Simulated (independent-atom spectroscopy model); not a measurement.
Calculated for a thin film: kinematic factor at the mean atomic weight, Rutherford cross section in the laboratory frame with L'Ecuyer screening, area = atoms × cross section. Energy loss, isotope splitting and nuclear resonances are left out, resolution is ideal, and atoms about as light as the ion give no peak. Conditions: 2 MeV ⁴He ions, scattering angle 160°.

Q: Which composition gives this spectrum?

| energy (keV) | relative intensity |
| --- | --- |
| 1728 | 50.2 |
| 1742 | 54.7 |
| 1814 | 100.0 |

In this model the signal per atom, relative to the largest, is 0.502 for the peak at 1728, 0.547 for the peak at 1742, 1.00 for the peak at 1814.

A. Tb₂Cd₂Pd₃
B. TbCdPd
C. Tb₄CdPd
D. Tb₂CdPd₂

A: B. Assignments: 1728 Pd, 1742 Cd, 1814 Tb. Intensity over signal per atom gives Pd 50.2/0.502 ≈ 100, Cd 54.7/0.547 ≈ 100, Tb 100.0/1.00 ≈ 100, in the ratio 1 : 1 : 1.
